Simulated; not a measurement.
### Question
Each is relaxed and computed with DFT-r²SCAN with PAW potentials. Which is the only metal?
A. Co2Li7Nb7O24, P1 (Pearson symbol aP40)
B. CoLi5Nb5O18Ti, P3 (Pearson symbol hP30)
C. Cs3CoF6, run without spin polarisation (low-spin Co), Fm-3m (Cs on 8c, Cs on 4b, Co on 4a, F on 24e)
D. Nb6Co16Ge7, Fm-3m (Pearson symbol cF116)

### Answer
D, Nb6Co16Ge7, Fm-3m (Pearson symbol cF116). Nb6Co16Ge7: metal; Co2Li7Nb7O24: gap 0.91 eV (indirect); Cs3CoF6: gap 2.71 eV in the non-magnetic, low-spin state that was run (Co(III) in octahedral fluoride is high-spin in reality, so this is not the gap of its ground state); CoLi5Nb5O18Ti: gap 1.54 eV (indirect). Spin orders computed, not proven ground states: Nb6Co16Ge7, Fm-3m (Pearson symbol cF116) ferrimagnetic (small Nb moments opposite to the net moment); Co2Li7Nb7O24, P1 (Pearson symbol aP40) antiferromagnetic; CoLi5Nb5O18Ti, P3 (Pearson symbol hP30) ferromagnetic. Typed or built starts, not in the databases checked: Co2Li7Nb7O24, P1 (Pearson symbol aP40); CoLi5Nb5O18Ti, P3 (Pearson symbol hP30). Standing as an ambient phase not checked: Nb6Co16Ge7, Fm-3m (Pearson symbol cF116); Cs3CoF6, Fm-3m (Cs on 8c, Cs on 4b, Co on 4a, F on 24e). All cells were relaxed under the symmetry of their starts (and spin orders); stability against distortions was not tested throughout. Rows with no word on spin ran without spin polarisation. No Hubbard U is applied. Scalar-relativistic: spin–orbit coupling is off unless named, which matters more the heavier the elements.

Potentials: the later of the program's two PAW sets.
